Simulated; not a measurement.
EuMn$_{2}$Sb$_{2}$: collinear spin orders tried at one geometry (relaxed with PBE), each a single point on a coarse k-mesh and not all checked for lower states; spin gives the starting moment in μB. Both orders keep the two Mn moments parallel; antiparallel Mn neighbours, the usual order in manganese pnictides of this structure type, were not tried.

A:
```yaml
crystal:
  lattice:
    - [4.49884, 0.00000, 0.00000]
    - [-2.24942, 3.89611, 0.00000]
    - [0.00000, 0.00000, 7.64029]
  atoms:
    - { symbol: Sb, position: [0.33333, 0.66667, 0.25818] }
    - { symbol: Sb, position: [0.66667, 0.33333, 0.74182] }
    - { symbol: Mn, position: [0.33333, 0.66667, 0.62098], spin: -4.2 }
    - { symbol: Mn, position: [0.66667, 0.33333, 0.37902], spin: -4.2 }
    - { symbol: Eu, position: [0.00000, 0.00000, 0.00000], spin: 7.2 }
```

B:
```yaml
crystal:
  lattice:
    - [4.49884, 0.00000, 0.00000]
    - [-2.24942, 3.89611, 0.00000]
    - [0.00000, 0.00000, 7.64029]
  atoms:
    - { symbol: Sb, position: [0.33333, 0.66667, 0.25818] }
    - { symbol: Sb, position: [0.66667, 0.33333, 0.74182] }
    - { symbol: Mn, position: [0.33333, 0.66667, 0.62098], spin: 4.2 }
    - { symbol: Mn, position: [0.66667, 0.33333, 0.37902], spin: 4.2 }
    - { symbol: Eu, position: [0.00000, 0.00000, 0.00000], spin: 7.2 }
```

Q: Order them by energy (lowest first) at the level PBE (plane waves, PAW).

A: B (0 meV/atom), A (11 meV/atom)

Largest site moments (Löwdin): A 6.80, B 7.16 μB.

Caveat: open 4f shells can settle in a state that is not the lowest.

Space group P-3m1. The workflow started from an entry of the Crystallography Open Database (COD). Its standing as an ambient phase is unchecked. The PBE relaxation kept the symmetry of its start; its stability against distortions is not shown here. The runs shown start from the moments given; the last run of the workflow is ferromagnetic, chosen from 2 collinear starts compared on coarse meshes (ties went to the first, and starts can fall back to one state), not a proven ground state. The 4f shell is in the valence, and the state reached may lie above the lowest one. The program gave a warning on the electronic state, which may not be the lowest. No Hubbard U is applied. Scalar-relativistic: spin–orbit coupling is off unless named, which matters more the heavier the elements.

Potentials: the later of the program's two PAW sets.
